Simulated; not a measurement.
# Formation energy of AcTe (WC-type structure)

Level of theory: DFT, r²SCAN, scalar-relativistic, no spin polarisation; plane waves to 600 eV with PAW datasets, Γ-centred 10×10×8 mesh, 0.05 eV Gaussian smearing. The datasets are the program's generated set soft_2.

The start was a prototype's sites filled with these elements, not a measured cell.

It takes space group P-6m2 (No. 187, hexagonal). Conventional cell: a = 4.465 Å, b = 4.465 Å, c = 4.430 Å, α = 90.00°, β = 90.00°, γ = 120.00°. Ac (site symmetry -6m2) is surrounded by 6 Te at 3.40 Å. Te (site symmetry -6m2) is surrounded by 6 Ac at 3.40 Å. (Neighbours are counted to 15 % beyond the shortest distance.)

The elements were computed in their standard states with the same datasets, cutoff and functional (metals past bismuth relaxed, though not below 94.5 % of their measured volumes, the rest of the way estimated from pressure and bulk modulus). Absolute energies hang on the potentials; compare differences alone.

Energy of the relaxed cell (2 atoms, smearing extrapolated to zero): -23040.817 eV. Elements, in eV/atom: Ac -16042.717, Te -6994.823.

Q: What is the formation energy?

A: [-23040.817 − (1 × -16042.717 + 1 × -6994.823)] / 2 = -1.64 eV/atom, or -158 kJ per mole of atoms.

The value is for 0 K, without zero-point energy. A negative value shows stability against the elements alone, not against other compounds or structures.

The calculation's cell holds 37 valence electrons, an odd number. Without magnetic order each band takes two, so one stays part-filled and the crystal must be a metal. A formal count (Ac³⁺, Te²⁻) leaves 1 electron a formula unit beyond the anions' closed shells. It goes into the bands above the anion p states, which fits the metal found.

These numbers lack spin–orbit coupling. Spin polarisation wasn't tried.

Wall times with 2 atoms in the input, where recorded: r2SCAN fixed-volume relaxation (5 runs), 48 to 68 s each; r2SCAN single point, 65 s. They ran on 2 threads (processor not recorded). Launch command: `dft run input.yaml --threads 2 --pin off --max-ram 3072MiB --backend cpu --events-out ev --progress --plain --runs-dir out`. Each time covers all that its run computed. The program was a development build.
